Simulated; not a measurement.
How far is this NaCaI2 from the hull?

Theory: DFT PBE, scalar-relativistic, plane waves, PAW. All cells share a 420 eV cutoff and Γ-centred k meshes spaced at most about 0.3 Å⁻¹ (about 0.25 or finer for metals, 2π included). No spin polarisation.

Energies over the elements count from the elements' standard structures at the same level, with no fitted energy shifts.

These are static total energies at zero pressure. Weakly bound directions are ill-defined at this level, which has no dispersion term (CaI2 P-3m1). Spin–orbit coupling, which can matter for I, is left out. In NaCaI2 P4/mmm an odd number of electrons in the primitive cell allows no gap without spin; a larger cell or a magnetic state could open one. A magnetic state wasn't ruled out in cells without spin, among them NaCaI2 P4/mmm. The reference form of I is held partly by dispersion forces, which this level lacks.

The competitors are the elements and 3 reference phases of this chemical system (from databases or known types: CaI2, NaCa3, NaI), relaxed at the same level; other known phases may be missing.

The candidate was reached from: Na between sheets of the LaI2 type, stage 1.

```
Na Ca I
1.0
     4.00541    0.00000    0.00000
     0.00000    4.00541    0.00000
     0.00000    0.00000    8.08623
Na Ca I
1 1 2
Direct
  0.00000 0.00000 0.50000
  0.00000 0.00000 0.00000
  0.50000 0.50000 0.76517
  0.50000 0.50000 0.23483
```

Question: Is it stable, and against what?

Answer: Not stable. Its formation energy is -1.002 eV/atom. The lowest competing mixture at this composition is this:

```
phase      space group             source  share of atoms  ΔE_f (eV/atom)
   Ca                -            element          0.1250           0.000
 CaI2  P-3m1 (No. 164)  Materials Project          0.3750          -1.650
  NaI  Fm-3m (No. 225)                COD          0.5000          -1.280
```

The mixture lies at -1.259 eV/atom, and the candidate lies 0.26 eV/atom above it. The candidate matches no cell in the subsets of the Crystallography Open Database and the Materials Project at hand. A phase this far over the hull is unlikely to be made.
